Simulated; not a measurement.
```yaml
crystal:
  lattice:
    - [0.00000, 2.93903, 2.93903]
    - [2.93903, 0.00000, 2.93903]
    - [2.93903, 2.93903, 0.00000]
  atoms:
    - { symbol: Ga, position: [0.50000, 0.50000, 0.50000] }
    - { symbol: Ga, position: [0.75000, 0.75000, 0.75000] }
```

Q: Give the reciprocal lattice vectors (with 2π) and the volume of the Brillouin zone.

A: rows in 1/Å:
```
-1.0689   1.0689   1.0689
 1.0689  -1.0689   1.0689
 1.0689   1.0689  -1.0689
```

Zone volume 4.885 Å⁻³.

Q: Reduce the Γ-centred 7×7×7 Monkhorst–Pack mesh by symmetry and time reversal: how many points are left?

A: 20 of 343.

Relaxed structure: PBE, not spin-polarised, no dispersion term. This is a model phase: the elements were set into a structure type, and it need not exist. Analysis: spglib and pymatgen, 0.01 Å.
